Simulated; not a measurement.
TeO$_{2}$ in space group P2_12_12_1 (No. 19; Te on 4a, O on 4a, O on 4a) at seven volumes, PBEsol (plane waves, PAW), shape and atoms relaxed at each. One row is withheld.

```tsv
V (Å³/atom)	P (GPa)
13.782	2.90
14.237	1.79
14.691	0.81
15.146	0.00
15.600	-0.65
16.054	-1.13
16.509	?
```

Question: Fit the shown pressures and predict the withheld one.

Answer: P = (3/2)B₀(x^(7/2) − x^(5/2))[1 + (3/4)(B′ − 4)(x − 1)] with x = (V₀/V)^(2/3). Least squares on the six rows gives V₀ = 15.158 Å³/atom, B₀ = 23.5 GPa, B′ = 5.55. At V = 16.509, x = 0.9447 and P = -1.58 GPa. The run itself gave -1.53 GPa.

The workflow started from a Materials Project entry (that database holds measured and hypothetical structures alike); the Crystallography Open Database files this formula in space group No. 19, but the cells were not matched. Whether it is the stable phase at ambient conditions was not checked. The cell was relaxed with PBEsol under the symmetry of its start; its stability against distortions is not shown here. Scalar-relativistic: spin–orbit coupling is off unless named, which matters more the heavier the elements.

Potentials: the earlier of the program's two PAW sets. The files were generated under PBE; for other functionals the program regenerates the frozen cores, and for LDA and PBEsol the local potential too.
